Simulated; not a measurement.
Relaxed candidate structures of Ti:

A. Fm-3m (No. 225), cF4, fcc (Cu type); a = b = c = 4.1105 Å, α = β = γ = 90.00°; Ti 4a (0.000, 0.000, 0.000)

B. P6₃/mmc (No. 194), hP4, AFLOW prototype A_hP4_194_ac (A3', as in La); a = b = 2.9309 Å, c = 9.3612 Å, α = β = 90.00°, γ = 120.00°; Ti 2a (0.000, 0.000, 0.000); Ti 2c (0.333, 0.667, 0.250)

C. P6/mmm (No. 191), hP1, AFLOW prototype A_hP1_191_a (A_f, as in Sn); a = b = 2.7184 Å, c = 2.7279 Å, α = β = 90.00°, γ = 120.00°; Ti 1b (0.000, 0.000, 0.500)

D. Im-3m (No. 229), cI2, bcc (W type); a = b = c = 3.2529 Å, α = β = γ = 90.00°; Ti 2a (0.000, 0.000, 0.000)

E. P6/mmm (No. 191), hP3; a = b = 4.5679 Å, c = 2.8247 Å, α = β = 90.00°, γ = 120.00°; Ti 1a (0.000, 0.000, 0.000); Ti 2d (0.333, 0.667, 0.500)

**Question.** Put the candidates in order of energy per atom, lowest first, for r2SCAN (plane waves to 500 eV, PAW, scalar-relativistic).

**Answer.** E (reference, the lowest among the structures calculated here), B (+0.06 eV/atom), A (+0.09 eV/atom), D (+0.15 eV/atom), C (+0.42 eV/atom)

Probably no minimum, since a slightly shaken restart fell lower: Im-3m, cI2, bcc (W type) (by 0.14 eV/atom, to hcp, P6₃/mmc, which is titanium's phase at ambient conditions and is not among the candidates). Each run could gain symmetry but not lose that of its start, so entries can be saddle points. From databases, or of a type measured for this composition: Fm-3m, cF4, fcc (Cu type); Im-3m, cI2, bcc (W type); E is the ω phase, known from titanium under pressure; B and C are generated cells (placed on a structure type or drawn at random) that were not matched to a known phase here. Static energies at zero pressure. No spin polarisation in the result.
